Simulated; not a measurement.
MoSeS:
```
CELL_PARAMETERS angstrom
      3.18972     0.00000     0.00000
     -1.59486     2.76238     0.00000
      0.00000     0.00000    12.56677
ATOMIC_POSITIONS crystal
  Mo 0.00000 0.00000 0.26506
  Mo 0.00000 0.00000 0.73494
  Se 0.66667 0.33333 0.86937
  Se 0.33333 0.66667 0.13063
  S  0.33333 0.66667 0.38570
  S  0.66667 0.33333 0.61430
```

Tensor components refer to the Cartesian frame of this cell.

Question: Give the high-frequency dielectric tensor and the Born effective charge tensors of the independent atoms from DFPT, LDA in a plane-wave PAW code.

Answer: 
ε∞:
```
16.3  0.00  0.00
0.00  16.3  0.00
0.00  0.00  7.64
```
Z* of atom 1 (Mo), rows: field, columns: displacement, in e:
```
-1.51   0.00   0.00
 0.00  -1.51   0.00
 0.00   0.00  -0.76
```
Z* of atom 3 (Se), rows: field, columns: displacement, in e:
```
1.01  0.00  0.00
0.00  1.01  0.00
0.00  0.00  0.38
```
Z* of atom 5 (S), rows: field, columns: displacement, in e:
```
0.50  0.00  0.00
0.00  0.50  0.00
0.00  0.00  0.38
```

Space group P-3m1. The first step of the workflow began from a Materials Project structure, measured or hypothetical; the Crystallography Open Database copy checked does not list it. Its standing as an ambient phase is unchecked. The LDA relaxation kept the symmetry of its start; of distortions, only those at the zone centre were tested. The run is not spin-polarised. A crystal of weakly bound layers computed without a dispersion correction: the cell and the soft elastic constants depend strongly on that. Spin–orbit coupling is left out wherever it is not named.

Potentials: the later of the program's two PAW sets.
